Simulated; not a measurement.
A starting guess for InAs:

```xyz
2
Lattice="0.0000 3.0373 3.0373 3.0373 0.0000 3.0373 3.0373 3.0373 0.0000" Properties=species:S:1:pos:R:3 pbc="T T T"
As     4.5559     4.5559     4.5559
In     0.0000     0.0000     0.0000
```

Q: What pressure does DFT-PBE with PAW potentials find here?

A: 3.1 GPa.

Q: Cell and atoms are relaxed under the start's symmetry. What changes?

A: The volume grows by 5.7 % and the energy changes by -14 meV/atom; space group F-43m. Structure at the end of this first relaxation, on a coarse k-mesh:
```xyz
2
Lattice="0.0000 3.0938 3.0938 3.0938 0.0000 3.0938 3.0938 3.0938 0.0000" Properties=species:S:1:pos:R:3 pbc="T T T"
As     4.6406     4.6406     4.6406
In     0.0000     0.0000     0.0000
```

The cell was relaxed with PBE under the symmetry of its start.

Potentials: the later of the program's two PAW sets.
